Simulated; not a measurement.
Input:

Input:
```yaml
crystal:
  lattice:
    - [2.5148199974, 0.0, 0.0]
    - [-1.2574099987, 2.1778980037, 0.0]
    - [0.0, 0.0, 44.0]
  periodic: [true, true, false]
  atoms:
    - { symbol: C, position: [0.3333333333, 0.6666666667, 0.4241674] }
    - { symbol: C, position: [0.6666666667, 0.3333333333, 0.4358337] }
    - { symbol: C, position: [0.6666666667, 0.3333333333, 0.4708337] }
    - { symbol: C, position: [0.0, 0.0, 0.4825] }
    - { symbol: C, position: [0.0, 0.0, 0.5175] }
    - { symbol: C, position: [0.3333333333, 0.6666666667, 0.5291663] }
    - { symbol: C, position: [0.3333333333, 0.6666666667, 0.5641663] }
    - { symbol: C, position: [0.6666666667, 0.3333333333, 0.5758326] }
    - { symbol: H, position: [0.3333333333, 0.6666666667, 0.3991674] }
    - { symbol: H, position: [0.6666666667, 0.3333333333, 0.6008326] }
kpoints:
  mp_grid: { grid: [12, 12, 1] }
basis: { xc_grid: 2 }
hamiltonian:
  xc: pbe
  pseudopotentials: { kind: paw }
scf:
  occupations: { method: gaussian, width: 0.05 }
relax:
  f_tol: 0.02
  max_steps: 150
  cell: {}
output:
  eigenvalues: true
```

Output (shortened):

```
Pseudopotential: C, paw, valence charge 4
Pseudopotential: H, paw, valence charge 1
Functional definition: PBE
Crystal: 10 atoms, lattice volume = 240.989 Å³
Basis set: ecut = 420 eV, 4713 PW (Γ), exchange–correlation on 36×36×600 points (8 copies of the dense FFT grid, shifted against one another)
Bands: 27, of which v1, the nominal top of the filled ones, is band 17 counted from 1 (16 counted from 0)
Symmetry: 12 space group operations
Space group: P-3m1 (ITA 164), of the structure as read, at distance tolerance 6.2e-5 Å
k-points: 19 of 144
SCF 1 converged in 9 iterations: F = -2038.844256 eV  dr2 = 5.00e-10
relax step   1: F+E_penalty+E_count = -2038.84425644 eV  Δ(F+E_penalty+E_count) = +0.000e0 eV  max|allowed force component| = 9.441e-1 eV/Å  Δτ_max = 0.0000 Å  P = +5.139 N/m  Ω = 240.989 Å³  fix = [c, alpha, beta]  reactions: c +0.000 N/m  (9 SCF iters, dr2 …
Crystal: 10 atoms, lattice volume = 243.632 Å³
Basis set: ecut = 420 eV, 4809 PW (Γ), exchange–correlation on 36×36×600 points (8 copies of the dense FFT grid, shifted against one another)
SCF 2 converged in 6 iterations: F = -2038.869950 eV  dr2 = 3.67e-8
relax step   2: F+E_penalty+E_count = -2038.86995012 eV  Δ(F+E_penalty+E_count) = -2.569e-2 eV  max|allowed force component| = 1.370e-1 eV/Å  Δτ_max = 0.0236 Å  P = -0.185 N/m  Ω = 243.632 Å³  energy of the carried Pulay correction = -3.507e-3 eV  fix = [c, …
Crystal: 10 atoms, lattice volume = 243.425 Å³
SCF 3 converged in 6 iterations: F = -2038.873677 eV  dr2 = 6.27e-8
relax step   3: F+E_penalty+E_count = -2038.87367739 eV  Δ(F+E_penalty+E_count) = -3.727e-3 eV  max|allowed force component| = 9.108e-2 eV/Å  Δτ_max = 0.0162 Å  P = +0.057 N/m  Ω = 243.425 Å³  energy of the carried Pulay correction = -3.234e-3 eV  fix = [c, …
Crystal: 10 atoms, lattice volume = 243.468 Å³
SCF 4 converged in 5 iterations: F = -2038.873942 eV  dr2 = 6.36e-8
relax step   4: F+E_penalty+E_count = -2038.87394226 eV  Δ(F+E_penalty+E_count) = -2.649e-4 eV  max|allowed force component| = 1.472e-2 eV/Å  Δτ_max = 0.0040 Å  P = -0.058 N/m  Ω = 243.468 Å³  energy of the carried Pulay correction = -3.290e-3 eV  fix = [c, …
Crystal: 10 atoms, lattice volume = 243.441 Å³
SCF 5 converged in 5 iterations: F = -2038.873983 eV  dr2 = 3.21e-10
relax step   5: F+E_penalty+E_count = -2038.87398335 eV  Δ(F+E_penalty+E_count) = -4.108e-5 eV  max|allowed force component| = 1.722e-3 eV/Å  Δτ_max = 0.0003 Å  P =  0.000 N/m  Ω = 243.441 Å³  energy of the carried Pulay correction = -3.254e-3 eV  fix = [c, …
Crystal: 10 atoms, lattice volume = 243.441 Å³
SCF 6 converged in 6 iterations: F = -2038.877487 eV  dr2 = 1.29e-11
relax step   6: F+E_penalty+E_count = -2038.87748673 eV  Δ(F+E_penalty+E_count) = -3.503e-3 eV  max|allowed force component| = 2.104e-3 eV/Å  Δτ_max = 0.0000 Å  P = +0.112 N/m  Ω = 243.441 Å³  fix = [c, alpha, beta]  reactions: c +0.000 N/m  stress off target …
Crystal: 10 atoms, lattice volume = 243.487 Å³
SCF 7 converged in 4 iterations: F = -2038.877430 eV  dr2 = 2.65e-9
relax step   7: F+E_penalty+E_count = -2038.87742981 eV  Δ(F+E_penalty+E_count) = +5.693e-5 eV  max|allowed force component| = 1.085e-3 eV/Å  Δτ_max = 0.0001 Å  P = +0.013 N/m  Ω = 243.487 Å³  energy of the carried Pulay correction = -6.104e-5 eV  fix = [c, …
Crystal: 10 atoms, lattice volume = 243.487 Å³
SCF 8 converged in 5 iterations: F = -2038.877450 eV  dr2 = 1.03e-11
relax step   8: F+E_penalty+E_count = -2038.87745006 eV  Δ(F+E_penalty+E_count) = -2.025e-5 eV  max|allowed force component| = 1.072e-3 eV/Å  Δτ_max = 0.0000 Å  P = +0.014 N/m  Ω = 243.487 Å³  fix = [c, alpha, beta]  reactions: c +0.000 N/m  stress off target …
SCF converged after 5 iterations
Stability not checked: this state was not tested for a lower state beside it, because too few of the mixer's solves of this state at the end of the SCF gave a …
Free energy (F): -2038.877450 eV
Harris-Foulkes:  -2038.877450 eV  (|F-HF|=5.78e-11)
Internal energy: -2038.877450 eV  (E = F + TS)
E sigma→0 (E₀):  -2038.877450 eV
Fermi energy:    -2.288304 eV
--- Per-component energies (eV) ---
  E_band       = -411.991524
  E_kinetic    = 763.942728
  E_local      = -153573.127781  (includes V_loc(G=0)·N_el)
  E_nonlocal   = 216.741860
  E_hartree    = 76370.663808
  E_xc         = -407.163659
  E_vxc        = -506.177764  (∫ρ·V_xc dr)
  E_paw        = -794.900733  (= ΣΔE_a)
  E_vpaw       = -54.695012  (= ΣTr[D̂ρ^β])
  E_aug_tail   = -0.002609  (compensation charges beyond the density's cutoff)
  E_ewald      = 75384.968937
  E_smearing   =  0.000000  (= −TS)
  E_closure    = 0.000000  (closes the sum)
  Σ components = -2038.877450   (vs F -2038.877450, Δ=0.00e0)
--- Forces (eV/Å), atoms counted from 1 ---
  atom   1  C      0.00000000     0.00000000    -0.00047904
  atom   2  C      0.00000000     0.00000000     0.00066679
  atom   3  C      0.00000000     0.00000000    -0.00090582
  atom   4  C      0.00000000     0.00000000     0.00107155
  atom   5  C      0.00000000     0.00000000    -0.00107155
  atom   6  C      0.00000000     0.00000000     0.00090582
  atom   7  C      0.00000000     0.00000000    -0.00066679
  atom   8  C      0.00000000     0.00000000     0.00047904
  atom   9  H      0.00000000     0.00000000    -0.00023841
  atom  10  H      0.00000000     0.00000000     0.00023841
  max |Σ_I F_I| component: 3.61e-17 eV/Å
--- 2D stress c σ (N/m, compression-positive) ---
        0.013845       0.000000       0.000000
        0.000000       0.013845       0.000000
        0.000000       0.000000       0.000000
  P = ½ c Tr σ = 0.0138 N/m
--- Band table (eV; the first three rows and the last of 19) ---
  k-point 0: bands = ["-24.3988", "-23.4623", "-21.9580", "-20.1001", "-15.8811", "-13.5516", "-10.5071", "-7.3439", "-5.9171", "-5.9171", "-5.3536", "-5.3536", "-4.6951", "-4.5233", "-4.5233", "-3.6857", "-3.6857", "-0.8915 (-0.8915°)", "-0.7095 (-0.7096°)", …
  k-point 1: bands = ["-24.2292", "-23.2947", "-21.7942", "-19.9429", "-15.7281", "-13.4161", "-10.4052", "-7.3140", "-6.7626", "-6.2970", "-6.1492", "-5.6884", "-5.3081", "-4.8047", "-4.7705", "-4.3731", "-3.9324", "-0.7075 (-0.7075°)", "-0.5770 (-0.5771°)", …
  k-point 2: bands = ["-23.7225", "-22.7939", "-21.3053", "-19.4744", "-15.2841", "-13.0291", "-10.1440", "-8.7340", "-8.1281", "-7.1608", "-7.1303", "-7.0738", "-6.4619", "-6.1218", "-5.4990", "-4.9355", "-4.5659", "-0.1928 (-0.1928°)", "-0.1554 (-0.1554°)", …
  k-point 18: bands = ["-17.2708", "-17.2031", "-17.2031", "-15.9435", "-15.9435", "-14.6641", "-14.3220", "-14.3220", "-12.4263", "-12.0111", "-12.0111", "-11.5475", "-9.0652", "-9.0652", "-8.5489", "-8.2932", "-8.2932", "3.1528", "3.8270", "3.8270", …
  ° read free of the cell's end (the report's vacuum.weakly_bound_levels)
--- Relaxed structure (6 steps of the walk, 6 accepted, 2 SCFs on fresh bases) ---
  F+E_penalty+E_count = -2038.87745006 eV   max|allowed force component| = 1.072e-3 eV/Å   (the final SCF, on the basis selected at the relaxed cell)
  cell:  # Å, volume = 243.4870 Å³
    - [2.5278205832916902, -9.8427948010861e-69, 5.684869979001402e-81]
    - [-1.2639102916458451, 2.189156841339801, -2.5883910775134104e-83]
    - [9.946408861640035e-80, 5.690268655996262e-80, 44.0]
  atoms:
    - { symbol: C, position: [0.3333333333333333, 0.6666666666666666, 0.42435138050017385] }
    - { symbol: C, position: [0.6666666666666666, 0.3333333333333333, 0.43542859053175637] }
    - { symbol: C, position: [0.6666666666666666, 0.3333333333333333, 0.4707311704546229] }
    - { symbol: C, position: [-1.0724206274731801e-19, 0.0, 0.4824171866379002] }
    - { symbol: C, position: [1.0724206274731738e-19, 0.0, 0.5175828133620999] }
    - { symbol: C, position: [0.3333333333333333, 0.6666666666666666, 0.5292688295453771] }
    - { symbol: C, position: [0.3333333333333333, 0.6666666666666666, 0.5645714094682437] }
    - { symbol: C, position: [0.6666666666666666, 0.3333333333333333, 0.5756486194998263] }
    - { symbol: H, position: [0.3333333333333333, 0.6666666666666666, 0.399143528498066] }
    - { symbol: H, position: [0.6666666666666666, 0.3333333333333333, 0.6008564715019341] }
```

The layer was typed in or built on a layer type; whether it exists free-standing was not checked. The cell was relaxed with PBE under the symmetry of its start; whether a distortion lowers the energy is not shown.

Potentials: the later of the program's two PAW sets.

The program is a plane-wave DFT code.
